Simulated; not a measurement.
## PaH in the rocksalt structure

The computed numbers are results of PBEsol, scalar-relativistic (collinear spin) in a plane-wave PAW code at 420 eV, 12×12×12 k-mesh, Gaussian smearing of 0.05 eV. The datasets are the program's generated set soft_2.

```yaml
crystal:
  lattice:
    - [0.00000, 2.42051, 2.42051]
    - [2.42051, 0.00000, 2.42051]
    - [2.42051, 2.42051, 0.00000]
  atoms:
    - { symbol: Pa, position: [0.50000, 0.50000, 0.50000] }
    - { symbol: H, position: [0.00000, 0.00000, 0.00000] }
```

This is a trial structure made by placing the elements on a prototype's sites, so it needn't be the stable form.

Magnetic state: non-magnetic, site spin moments none.

Which orbitals carry the states at the Fermi level, and how many states are there?

Within 0.1 eV of it: Pa 5f 67 %, Pa 6d 30 % (shares among the projected shells). The Fermi level sits on a steep edge: the density of states is 1.6, 4.5 and 5.2 states/eV per cell at −0.1, 0 and +0.1 eV.

Density of states (tetrahedra, averaged over 0.3 eV; states/eV per cell of 2 atoms; energy in eV from the Fermi level; projections on Löwdin-orthogonalised atomic orbitals, summed over sites):

```tsv
E	total	Pa 5f up	Pa 5f down	Pa 6d up	Pa 6d down	H 1s
-5.80	0.9	0.0	0.0	0.2	0.2	0.4
-5.50	0.9	0.0	0.0	0.1	0.1	0.3
-5.20	0.7	0.0	0.0	0.1	0.1	0.3
-4.90	0.3	0.0	0.0	0.0	0.0	0.1
-4.60	0.2	0.0	0.0	0.0	0.0	0.1
-4.30	0.0	0.0	0.0	0.0	0.0	0.0
-4.00	0.0	0.0	0.0	0.0	0.0	0.0
-3.70	0.1	0.0	0.0	0.0	0.0	0.0
-3.40	0.1	0.0	0.0	0.0	0.0	0.0
-3.10	0.3	0.0	0.0	0.1	0.1	0.0
-2.80	0.6	0.0	0.0	0.2	0.2	0.0
-2.50	0.9	0.1	0.1	0.3	0.3	0.0
-2.20	1.5	0.1	0.1	0.5	0.5	0.0
-1.90	1.6	0.2	0.2	0.5	0.5	0.0
-1.60	1.0	0.1	0.1	0.3	0.3	0.0
-1.30	1.0	0.2	0.2	0.2	0.2	0.0
-1.00	1.2	0.3	0.3	0.2	0.2	0.0
-0.70	1.5	0.4	0.4	0.2	0.2	0.0
-0.40	1.7	0.6	0.6	0.2	0.2	0.0
-0.10	2.6	0.9	0.9	0.4	0.4	0.0
0.20	6.4	2.4	2.4	0.8	0.8	0.0
0.50	10.8	4.6	4.6	0.6	0.6	0.1
0.80	5.0	2.1	2.1	0.3	0.3	0.0
1.10	2.5	1.1	1.1	0.2	0.2	0.0
1.40	8.8	4.1	4.1	0.3	0.3	0.0
1.70	5.9	2.5	2.5	0.4	0.4	0.0
2.00	3.4	1.1	1.1	0.4	0.4	0.1
2.30	1.8	0.5	0.5	0.4	0.4	0.0
2.60	1.4	0.3	0.3	0.3	0.3	0.0
2.90	1.2	0.3	0.3	0.3	0.3	0.0
3.20	1.1	0.2	0.2	0.3	0.3	0.0
3.50	0.9	0.1	0.1	0.3	0.3	0.0
3.80	1.1	0.1	0.1	0.4	0.4	0.0
4.10	1.0	0.1	0.1	0.4	0.4	0.0
4.40	0.8	0.1	0.1	0.3	0.3	0.0
```

No spin–orbit coupling, a notable omission for heavy elements. The starting moments died out; a magnetic state reached from other starts isn't excluded.

Run time: a run of the calculation behind this (2 atoms in its input, 2 SCF iterations) took 1.9 s on 4 threads (processor not recorded). The program was a development build.
